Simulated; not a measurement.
Pd (fcc (Cu type)), relaxed and computed with several functionals (plane waves, PAW).

```json
[
 {"functional": "PBE", "a (Å)": "3.942"},
 {"functional": "LDA", "a (Å)": "3.839"},
 {"functional": "PBEsol", "a (Å)": "3.875"},
 {"functional": "PBE+D3(BJ)", "a (Å)": "3.889"},
 {"functional": "r²SCAN+D4", "a (Å)": "3.900"},
 {"functional": "r²SCAN", "a (Å)": "3.910"}
]
```

All cells were relaxed under the symmetry of their starts (and spin orders); stability against distortions was not tested throughout. Named crystals with no word on spin ran without spin polarisation. Scalar-relativistic: spin–orbit coupling is off unless named, which matters more the heavier the elements.

Potentials: the earlier of the program's two PAW sets. The files were generated under PBE; for other functionals the program regenerates the frozen cores, and for LDA and PBEsol the local potential too.

The program is a plane-wave DFT code.
